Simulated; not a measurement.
Task: Each is relaxed and computed with DFT-r²SCAN with PAW potentials. Which is the only metal?
A) SiO2, P3_221 (Si on 3a, O on 6c)
B) ZnCu2SiTe4, I-42m (Zn on 2a, Si on 2b, Cu on 4d, Te on 8i)
C) SiGe, P-6m2 (Ge on 1a, Si on 1f)
D) SiC, 6H polytype

Result: C, SiGe, P-6m2 (Ge on 1a, Si on 1f). SiGe: metal; SiC: gap 2.39 eV (indirect); ZnCu2SiTe4: gap 0.50 eV (indirect); SiO2: gap 6.60 eV (indirect). Constructed cells (a structure type filled with these elements, in neither database checked): SiGe, P-6m2 (Ge on 1a, Si on 1f). SiC has several polytypes at ambient conditions, and 6H is one of the common ones. Standing as an ambient phase not checked: ZnCu2SiTe4, I-42m (Zn on 2a, Si on 2b, Cu on 4d, Te on 8i). All cells were relaxed under the symmetry of their starts (and spin orders); stability against distortions was not tested throughout. Rows with no word on spin ran without spin polarisation. Scalar-relativistic: spin–orbit coupling is off unless named, which matters more the heavier the elements.

Potentials: the later of the program's two PAW sets.
